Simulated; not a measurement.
Consider the following.

BeSe:
```yaml
crystal:
  lattice:
    - [0.00000, 2.58091, 2.58091]
    - [2.58091, 0.00000, 2.58091]
    - [2.58091, 2.58091, 0.00000]
  atoms:
    - { symbol: Se, position: [0.75000, 0.75000, 0.75000] }
    - { symbol: Be, position: [0.00000, 0.00000, 0.00000] }
```

This is the r²SCAN-relaxed structure.

Problem. All from DFT-r²SCAN with PAW potentials, unless another level is named. Give the Hill bulk and shear moduli.

Solution. 79.8 and 56.9 GPa.

Problem. Give the elastic constants (relaxed ions, GPa).

Solution. C11 = 135, C12 = 52.3, C44 = 70.6.

Problem. Predict the highest zone-centre frequency (without LO–TO term).

Solution. 496 cm⁻¹.

Problem. What about the zero-point energy?

Solution. 60.6 meV/atom.

Space group F-43m (zinc blende). Symmetry was held in the r²SCAN relaxation; phonons on a q-mesh show no instability.

Potentials: the later of the program's two PAW sets.
